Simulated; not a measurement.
Input:

Input:
```yaml
crystal:
  lattice:
    - [0.0, 1.8613932454, 1.8613932454]
    - [1.8613932454, 0.0, 1.8613932454]
    - [1.8613932454, 1.8613932454, 0.0]
  atoms:
    - { symbol: Ni, position: [0.0, 0.0, 0.0] }
    - { symbol: H, position: [0.5, 0.5, 0.5] }
kpoints:
  mp_grid: { grid: [19, 19, 19] }
hamiltonian:
  xc: pbe
  pseudopotentials: { kind: paw }
scf:
  occupations: { method: fermi_dirac, width: 0.1 }
phonons:
  method: dfpt
  response_accuracy: low
  eigenvectors: true
  rigid_motions: translations
```

Output (shortened):

```
zone centre: on kpoints.mp_grid the ground state, and the responses unless they are solved on pairs of k-points, stand on 550 of the mesh's 6859 k-points, …
Pseudopotentials: kind: paw
Pseudopotential: Ni, paw, valence charge 18
Pseudopotential: H, paw, valence charge 1
Functional definition: PBE
Crystal: 2 atoms, lattice volume = 12.899 Å³
Basis set: ecut = 420 eV, 259 PW (Γ), exchange–correlation on 36×36×36 points (8 copies of the dense FFT grid, shifted against one another)
Bands: 14, of which v1, the nominal top of the filled ones, is band 10 counted from 1 (9 counted from 0)
Symmetry: 48 space group operations
k-points: 550 of 6859 (irreducible under 8 space group operations, time reversal used)
Initial wavefunctions: pseudopotential atomic-orbital guess
Eigensolver: davidson
Functional: x = pbe(κ = 0.804, μ = 0.2195149727645171), c = pbe(β = 0.06672455060314922)
SCF iter   1: F=—  HF=-5855.670931 eV  |F-HF|=—  |Δ(HF+E_count)|=         —  Δρ=5.40e-3  dr2=2.31e-3  ethr=1.77e-3  ⟨swp⟩=5.0  Hψ=38033  notcnv=0
all-band conjugate gradients solve this SCF's bands
preconditioner: auto → none
SCF iter   2: F=—  HF=-5855.671098 eV  |F-HF|=—  |Δ(HF+E_count)|=   1.67e-4  Δρ=1.48e-3  dr2=1.10e-4  ethr=1.22e-5  ⟨swp⟩=1.5  Hψ=13476  notcnv=0
SCF iter   3: F=—  HF=-5855.671241 eV  |F-HF|=—  |Δ(HF+E_count)|=   1.43e-4  Δρ=5.79e-4  dr2=2.24e-5  ethr=5.80e-7  ⟨swp⟩=2.3  Hψ=12171  notcnv=0
SCF iter   4: F=—  HF=-5855.671258 eV  |F-HF|=—  |Δ(HF+E_count)|=   1.75e-5  Δρ=5.86e-5  dr2=9.55e-8  ethr=1.18e-7  ⟨swp⟩=2.1  Hψ=10417  notcnv=0
SCF iter   5: F=—  HF=-5855.671253 eV  |F-HF|=—  |Δ(HF+E_count)|=   5.39e-6  Δρ=2.21e-5  dr2=3.02e-8  ethr=5.03e-10  ⟨swp⟩=2.0  Hψ=12649  notcnv=0
SCF iter   6: F=—  HF=-5855.671253 eV  |F-HF|=—  |Δ(HF+E_count)|=   6.01e-9  Δρ=3.28e-6  dr2=6.22e-10  ethr=1.59e-10  ⟨swp⟩=2.5  Hψ=10504  notcnv=0
SCF iter   7: F=-5855.671253 eV  HF=-5855.671253 eV  |F-HF|=1.82e-12  |Δ(HF+E_count)|=  1.63e-10  Δρ=4.04e-8  dr2=4.91e-14  ethr=1.00e-12  ⟨swp⟩=5.0  Hψ=37578  notcnv=0
SCF 1 converged in 7 iterations: F = -5855.671253 eV  dr2 = 4.91e-14
DFPT response loops at Γ: preconditioner auto → Kerker (q_TF=auto, 2.910 Å⁻¹) (partly filled bands, converged f_vac=0.000) …
SCF converged after 7 iterations
Free energy (F): -5855.671253 eV
Harris-Foulkes:  -5855.671253 eV  (|F-HF|=1.82e-12)
Internal energy: -5855.639066 eV  (E = F + TS)
E sigma→0 (E₀):  -5855.655159 eV
Entropy (-TS):   -0.032187 eV (-16.093 meV/atom)
Fermi energy:    16.664916 eV
--- Per-component energies (eV) ---
  E_band       = -302.422808
  E_kinetic    = 298.094441
  E_local      = -3632.066346  (includes V_loc(G=0)·N_el)
  E_nonlocal   = 642.488441
  E_hartree    = 1522.566885
  E_xc         = -94.006598
  E_vxc        = -121.349019  (∫ρ·V_xc dr)
  E_paw        = -1635.048080  (= ΣΔE_a)
  E_vpaw       = -534.723870  (= ΣTr[D̂ρ^β])
  E_aug_tail   = -0.000223  (compensation charges beyond the density's cutoff)
  E_ewald      = -2957.667585
  E_smearing   = -0.032187  (= −TS)
  E_closure    =  0.000000  (closes the sum)
  Σ components = -5855.671253   (vs F -5855.671253, Δ=0.00e0)
  [band-id]    e_kinetic+e_local+e_nonlocal+2·e_hartree+e_vxc+e_vpaw+e_augmentation_tail = -302.422807   (vs E_band -302.422808, Δ=1.50e-6)
--- Band table (eV; the first three rows and the last of 550) ---
  k-point 0: bands = ["-86.3915", "-46.7458", "-46.7458", "-46.7458", "4.3953", "14.6530", "14.6530", "14.6530", "15.4739", "15.4739", "31.0318", "37.5093", "37.5093", "37.5093"]
  k-point 1: bands = ["-86.3911", "-46.7493", "-46.7463", "-46.7463", "4.4850", "14.6241", "14.6737", "14.6737", "15.4612", "15.4612", "30.5652", "36.7784", "37.4240", "37.4240"]
  k-point 2: bands = ["-86.3898", "-46.7592", "-46.7477", "-46.7477", "4.7521", "14.5384", "14.7263", "14.7263", "15.4332", "15.4332", "29.3744", "35.4128", "37.2140", "37.2140"]
  k-point 549: bands = ["-86.3700", "-46.8308", "-46.8261", "-46.7932", "9.8861", "13.7396", "13.9368", "15.2623", "16.3585", "19.5580", "21.6495", "22.2151", "24.5434", "38.4700"]
  band table: 14 of 14 bands, residual norms ≤ 1.0e-3 eV
--- Phonons (Γ-DFPT): 2 representative perturbations + reference, on 550 of 6859 k-points (Σ response iterations 7) ---
  k mesh reduced under 8 symmetry operations, with k and −k counted as one. Each operation leaves every solved perturbation unchanged …
  ASR residual: 7.935e-4 → 0.000e0 eV/Å²; symmetrization residual: 5.000e-7 eV/Å²
  ASR residual per site (eV/Å²): 7.94e-4 3.71e-7
  Γ frequencies (cm⁻¹): 0.00 0.00 0.00 510.01 510.01 510.01
  non-analytic LO–TO correction: not included (Born effective charges unavailable; polar crystals: no LO–TO splitting at Γ)
```

Cost: about 24 core-seconds (a rough figure) on shared cores.

Space group Fm-3m (rock salt). The first step of the workflow began from a Materials Project structure, measured or hypothetical; the Crystallography Open Database copy checked does not list it. Whether it is the stable phase at ambient conditions was not checked. Symmetry was held in the PBE relaxation; of distortions, only those at the zone centre were tested. No spin polarisation was allowed. As this level gives no gap, phonon frequencies hold no LO–TO term and depend on the k-mesh and smearing (Fermi–Dirac, 0.1 eV here).

Potentials: the later of the program's two PAW sets.

The program is a plane-wave DFT code.
